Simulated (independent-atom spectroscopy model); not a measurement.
**Photoelectron survey of NaLi₃H₈N₄**

Material: NaLi₃H₈N₄, density 1.171 g/cm³ (from a DFT-relaxed cell). Simulated without chemical shifts from Dirac-Slater cross sections, dipole angular factors and TPP-2M paths; analyser transmission is flat. The TPP-2M gap parameter is set to 0, which shortens the paths if the solid is an insulator. At this photon energy non-dipole terms are ignored and TPP-2M is extrapolated. Listed are full shells bound by more than 14 eV, with kinetic energy above 150 eV and area above 1 % of the strongest (a doublet is listed only if both partners pass the cuts on binding and kinetic energy, and then whole if its stronger partner passes 1 %); Auger lines and the 2s levels of N, O and F are left out, and shallow levels are bands in real solids.

Conditions: photon energy 9251.7 eV, 54.7° between source and analyser.

Peaks as binding energy (eV) (assignment, relative intensity): 63.5 (Na 2s, 6.4), 401.6 (N 1s, 62.5), 1070.8 (Na 1s, 100.0).

Question: How do the shares of the listed intensity compare with the atomic fractions?

Answer: Na: 63.0 % of the intensity, 6.2 % of the atoms; N: 37.0 % of the intensity, 25.0 % of the atoms. Subshell cross sections and mean free paths differ from peak to peak. No peak is listed for Li, H (not excited, outside the range or under the cut).
